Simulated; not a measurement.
CsCmSe2 (NaFeO2-type structure)

The computed numbers are results of PBEsol, scalar-relativistic (collinear spin) in a plane-wave PAW code at 420 eV, Γ-centred 6×6×6 mesh, 0.05 eV Gaussian smearing; PAW files: the program's generated set soft_2.

```
CELL_PARAMETERS angstrom
2.13238 1.23113 8.22972
-2.13238 1.23113 8.22972
0.00000 -2.46225 8.22972
ATOMIC_POSITIONS crystal
Cs 0.50000 0.50000 0.50000
Cm 0.00000 0.00000 0.00000
Se 0.27035 0.27035 0.27035
Se 0.72965 0.72965 0.72965
```

This is a trial structure made by placing the elements on a prototype's sites, so it needn't be the stable form.

```
Space group                                  : R-3m (No. 166)
Volume                                       : 32.41 Å³/atom
Band gap                                     : 1.06 eV
Smallest direct gap                          : 1.31 eV (over both spins)
f electrons (orthogonalised atomic orbitals) : Cm 7.20
```

Q: Fill in the site spin moments (PBEsol).

A: Cm 6.66 μB.

Formal charges Cs⁺, Cm³⁺, Se²⁻ leave Cm³⁺ with an open 5f⁷ shell. A part-filled shell gives a gap only if something splits it: here on each such atom exchange fills one spin channel and leaves the other empty, so the half-filled shell acts almost as a closed one, and the gap is 1.06 eV.

Within 0.6 eV of the edges the projected states are 76 % Se 4p at the top of the valence band and 93 % Cm 5f at the bottom of the conduction band. Without a U the empty f levels lie too low, so this edge is partly the functional's doing; with a U it could pass to the Cm d band and the gap widen.

Semilocal functionals without a U place occupied f levels too high and empty ones too low, so gaps that touch them come out too small. These numbers lack spin–orbit coupling. The run wasn't fully tested for a lower electronic state. Site moments are of spin, integrated over atomic spheres. No antiparallel order was tried.

The run behind this (4 atoms in its input, 3 SCF iterations) needed 27 s on 4 threads (processor not recorded). Command: `dft run input.yaml --threads 4 --pin off --max-ram 4096MiB --backend cpu --events-out ev --progress --plain --runs-dir out`. The program was a development build.
